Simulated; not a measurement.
KNbO₃ (tetragonal-perovskite type, space group P4mm)

```xyz
5
Lattice="3.9925 0.0000 0.0000 0.0000 3.9925 0.0000 0.0000 0.0000 4.2240" Properties=species:S:1:pos:R:3 pbc="T T T"
Nb     1.9962     1.9962     1.9376
K      0.0000     0.0000     3.9751
O      1.9962     1.9962     3.7710
O      1.9962     0.0000     1.7180
O      0.0000     1.9962     1.7180
```

Equation-of-state scan: isotropic scaling of the cell above, V₀ being its volume. The atoms relax within the cell's symmetry.

Calculation: PBE (plane waves to 420 eV, PAW, scalar-relativistic). k mesh 9×9×8 (Γ-centred), Fermi-Dirac smearing 0.05 eV. E stands for the smeared free energy. Stress and pressure are positive under compression. With the shape held, the modulus is that of even scaling; a crystal free to change shape is softer. KNbO3 is run without spin polarisation. KNbO3 was relaxed with its symmetry unable to fall. This is a high-temperature form of KNbO3. ΔE is measured from the relaxed starting cell.

```csv
V (Å³/atom),ΔE (meV/atom)
12.119,withheld
12.456,35.3
12.793,14.8
13.129,3.5
13.466,0.0
13.803,3.1
14.139,11.9
14.476,25.5
14.813,43.3
```

Task: Fit a third-order Birch-Murnaghan form (E₀, V₀, B₀, B₀′ free) to the given rows and predict ΔE at V = 12.119.

Result: Least squares on the 8 given rows: ΔE = E₀ + (9V₀B₀/16)·y²·[2 + (B₀′ − 4)y], y = (V₀/V)^(2/3) − 1, with V₀ = 13.467 Å³/atom, B₀ = 126.3 GPa (160.2 GPa = 1 eV/Å³; the term in eV is multiplied by 1000), B₀′ = 5.36, E₀ = -0.02 meV/atom; root-mean-square residual 0.02 meV/atom. At 12.119 the fit gives 66.5 meV/atom; the calculation gives 66.5 meV/atom, the same to the digits shown. For the pressure the fit gives 17.7 GPa against the computed 17.7 GPa.

(Under strain, the slope of the energy per volume gives the stress and its curvature an elastic modulus.)
